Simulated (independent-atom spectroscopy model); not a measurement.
**Angle-resolved photoemission from 2.9 nm ZnSe on Si**

Model calculation of the angle-resolved photoelectron peak ratio of a uniform film on a substrate, with effective attenuation lengths from TPP-2M inelastic mean free paths (nominal band gaps) corrected for elastic scattering by the single-scattering albedo, Dirac-Hartree-Slater cross sections, magic-angle geometry in the dipole approximation. Angles are from the surface normal. Film ZnSe (5.11 g/cm³) on Si (2.33 g/cm³), photon energy 5414.7 eV, peaks Se 2p3/2 (film) and Si 1s (substrate).

Attenuation lengths: 5.39 nm for the film peak in the film, 4.91 nm for the substrate peak in the film and 6.42 nm in the substrate.

The ratio is R = R∞·[1 − exp(−d/(L_f cos θ))]/exp(−d/(L_s cos θ)), with L_f and L_s the first two lengths and R∞ = 0.4576 the ratio of the bulk signals, which holds the third.

| emission angle (°) | film/substrate ratio |
| --- | --- |
| 0 | 0.344 |
| 10 | 0.351 |
| 20 | 0.374 |
| 30 | 0.419 |
| 40 | 0.499 |
| 45 | 0.562 |
| 50 | 0.650 |
| 55 | 0.780 |
